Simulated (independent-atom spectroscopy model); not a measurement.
FePd₂Se₂: ion backscattering

Material: FePd₂Se₂, density 8.719 g/cm³ (from a DFT-relaxed cell). Calculated for a thin film: kinematic factor at the mean atomic weight, Rutherford cross section in the laboratory frame with L'Ecuyer screening, area = atoms × cross section. Energy loss, isotope splitting and nuclear resonances are left out, resolution is ideal, and atoms about as light as the ion give no peak.

Conditions: 2 MeV ⁴He ions, scattering angle 120°.

```
energy (keV)  assignment  relative intensity  kinematic factor  cross section (b/sr)
        1612          Fe                16.0            0.8062                  1.54
        1718          Se                54.7            0.8588                  2.64
        1786          Pd               100.0            0.8932                  4.83
```
